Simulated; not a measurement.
A starting guess for NiO:

```
CELL_PARAMETERS angstrom
      2.45473     0.00000     0.00000
      0.00000     2.45473     0.00000
      0.00000     0.00000     2.45473
ATOMIC_POSITIONS crystal
  Ni 0.00000 0.00000 0.00000
  O  0.50000 0.50000 0.50000
```
Starting moments (μB, in the order of the atoms Ni O): 2.0 0.0.

Q: What pressure does PBEsol (plane waves, PAW) find here?

A: 31.3 GPa.

Q: Cell and atoms are relaxed under the start's symmetry. What changes?

A: The volume grows by 10.7 % and the energy changes by -70 meV/atom; space group Pm-3m. Structure at the end of this first relaxation, on a coarse k-mesh:
```
CELL_PARAMETERS angstrom
      2.53932     0.00000     0.00000
      0.00000     2.53932     0.00000
      0.00000     0.00000     2.53932
ATOMIC_POSITIONS crystal
  Ni 0.00000 0.00000 0.00000
  O  0.50000 0.50000 0.50000
```

The cell is a constructed one: a structure type filled with these elements; neither database checked (COD, Materials Project) lists it. It is not the phase usual at ambient conditions (space group No. 225). The cell was relaxed with PBEsol under the symmetry of its start; its stability against distortions is not shown here. The workflow began spin-polarised and lost its moments. The cell computed holds one magnetic atom, so no antiferromagnetic order was within reach.

Potentials: the later of the program's two PAW sets.
